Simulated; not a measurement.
Data:

CdF2:
```cif
data_Cd4F8
_chemical_formula_sum 'Cd4 F8'
_space_group_name_H-M_alt 'Fm-3m'
_space_group_IT_number 225
_space_group_name_Hall '-F 4 2 3'
_cell_length_a 5.48148
_cell_length_b 5.48148
_cell_length_c 5.48148
_cell_angle_alpha 90.000
_cell_angle_beta 90.000
_cell_angle_gamma 90.000
loop_
_atom_site_label
_atom_site_type_symbol
_atom_site_symmetry_multiplicity
_atom_site_Wyckoff_symbol
_atom_site_fract_x
_atom_site_fract_y
_atom_site_fract_z
_atom_site_occupancy
Cd1 Cd 4 a 0.00000 0.00000 0.00000 1
F1 F 8 c 0.25000 0.25000 0.25000 1
```
(The calculation used a cell of 3 atoms; values per cell refer to that cell.)

This is the PBE-relaxed structure.

Q: All from PBE in a plane-wave PAW code, unless another level is named. Estimate the Bader charges.

A: Cd +1.48, F -0.74 e.

Q: Give the static dielectric constant ε0 (ions relaxed, cell fixed).

A: 9.81.

Q: Next, the electronic dielectric constant ε∞ (DFPT)?

A: 2.86.

The cell was relaxed with PBE under the symmetry of its start; phonons on a q-mesh show no instability. Spin–orbit coupling is left out wherever it is not named.

Potentials: the later of the program's two PAW sets.
